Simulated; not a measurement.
B2O3:
Space group Cmc2₁ (No. 36); a = 7.8264 Å, b = 4.6239 Å, c = 4.1344 Å, α = β = γ = 90.00°

```tsv
atom	site	symmetry	x	y	z
B	8b	1	0.3349	0.3412	0.4323
O	4a	m..	0.0000	0.2449	0.0000
O	8b	1	0.2906	0.3697	0.0814
```
(The calculation used a cell of 10 atoms; values per cell refer to that cell.)

Relaxed at zero pressure with the unnamed program at the PBEsol level (PAW).

Problem. The volume is lowered by 6 % and shape and atoms relax at that volume. What pressure results, and how do the axes share the change?

Solution. 10.4 GPa; a -1.8 %, b -2.7 %, c -1.6 %; the energy rises by 14 meV/atom.

Problem. The gap sampled on the k-mesh is 8.44 eV before. And after?

Solution. 8.87 eV.

Problem. Give the new structure.

Solution. 
Space group Cmc2₁ (No. 36); a = 7.6841 Å, b = 4.4969 Å, c = 4.0701 Å, α = 90.00°, β = 90.00°, γ = 90.00°

| atom | site | symmetry | x | y | z |
|---|---|---|---|---|---|
| B | 8b | 1 | 0.3365 | 0.3361 | 0.4323 |
| O | 4a | m.. | 0.0000 | 0.2653 | 0.0107 |
| O | 8b | 1 | 0.2983 | 0.3652 | 0.0761 |

The phase is kept; no other phase was compared at this pressure.

Space group Cmc2_1. The first step of the workflow began from a Materials Project structure, measured or hypothetical; the Crystallography Open Database copy checked does not list it. COD files the formula under space group No. 144, 152. Its standing as an ambient phase is unchecked. Symmetry was held in the PBEsol relaxation; whether a distortion lowers the energy is not shown.

Potentials: the later of the program's two PAW sets.
